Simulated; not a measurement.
hypothetical Ag (diamond)

```yaml
crystal:
  lattice:
    - [0.00000, 3.10891, 3.10891]
    - [3.10891, 0.00000, 3.10891]
    - [3.10891, 3.10891, 0.00000]
  atoms:
    - { symbol: Ag, position: [0.75000, 0.75000, 0.75000] }
    - { symbol: Ag, position: [0.50000, 0.50000, 0.50000] }
```

The numbers are results of PBE (plane waves to 420 eV, PAW, scalar-relativistic), not measurements. DFPT wavenumbers on a 14×14×14 k mesh, in cm⁻¹ and rounded to 5; i marks imaginary ones, q is in fractions of the reciprocal vectors of the cell shown, and the three acoustic modes at Γ are left out. The program warned that its band solver left a few bands short of their tolerance. Ag was placed on the diamond prototype; in this space group it isn't among the measured cells at hand, so it is a hypothetical phase, unless it forms under other conditions; the measured ambient cells at hand have space group No. 225. Ag was relaxed with its symmetry unable to fall.

Q: Is the structure dynamically stable at Γ, L = (0.5, 0.0, 0.0), X = (0.5, 0.5, 0.0)?

A: Unstable at this level: the lowest mode is 45i cm⁻¹ at X = (0.5, 0.5, 0.0).

Q: List the wavenumbers at Γ, L = (0.5, 0.0, 0.0), X = (0.5, 0.5, 0.0), with degeneracies.

A: 
```json
[
 {"q": "Γ", "wavenumbers (cm⁻¹)": "145 (×3)"},
 {"q": "L = (0.5, 0.0, 0.0)", "wavenumbers (cm⁻¹)": "30i (×2), 55, 130, 145 (×2)"},
 {"q": "X = (0.5, 0.5, 0.0)", "wavenumbers (cm⁻¹)": "45i (×2), 100 (×2), 150 (×2)"}
]
```
